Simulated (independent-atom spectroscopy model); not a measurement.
## LaTiNbO₆: microprobe k-ratios

Material: LaTiNbO₆, density 5.135 g/cm³ (from a DFT-relaxed cell). Simulated microprobe data: single-scattering Monte Carlo (8000 tracks, Dirac elastic cross sections, Joy-Luo stopping), k-ratios against notional pure-element standards, absorption on the way out, no fluorescence or Coster-Kronig feeding. H to Be give no line. Absorption of lines under 1 keV comes from tables that are poor there, so their k-ratios are uncertain by tens of per cent; lines near an edge of the matrix are ill-defined too.

Beam 10 keV at normal incidence, take-off angle 40°.

| line | mass share (%) | k-ratio | k / mass fraction | escaping fraction | mean depth (nm) |
| --- | --- | --- | --- | --- | --- |
| La Lα | 37.0 | 0.296 | 0.80 | 0.97 | 120 |
| Ti Kα | 12.7 | 0.129 | 1.01 | 0.97 | 130 |
| Nb Lα | 24.7 | 0.215 | 0.87 | 0.86 | 160 |
| O Kα | 25.6 | 0.145 | 0.57 | 0.37 | 190 |

Run: 0.57 s of CPU time on 1 thread of Intel(R) Xeon(R) Processor @ 2.60GHz (shared host), peak memory 0.87 GiB. The time includes the standards where they had not yet been cached.
